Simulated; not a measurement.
**Ac: what relativity and spin–orbit coupling change**

```yaml
crystal:
  lattice:
    - [0.00000, 2.84811, 2.84811]
    - [2.84811, 0.00000, 2.84811]
    - [2.84811, 2.84811, 0.00000]
  atoms:
    - { symbol: Ac, position: [0.00000, 0.00000, 0.00000] }
```

Structure from Materials Project entry mp-10018 (possibly hypothetical), not relaxed further.

One fixed cell is solved with PBE by LAPW (all electrons) under different relativistic treatments. Pressure is positive in compression.

Numerical set-up: a Γ-centred 11×11×11 k mesh, Fermi–Dirac smearing of 0.05 eV, basis error target 0.25 meV/atom, no spin polarisation.

| setting | P (GPa) |
| --- | --- |
| scalar-relativistic | -0.36 |
| non-relativistic | -5.34 |
| with spin–orbit coupling | -0.43 |
| scalar-relativistic, point nuclei | -0.36 |
| scalar-relativistic, inner shells corrected to Dirac | -0.37 |

Cost: 5 timed runs behind this needed 6 to 63 s of wall time each (median 8.2 s), on one thread (processor not recorded). The program was a development build.
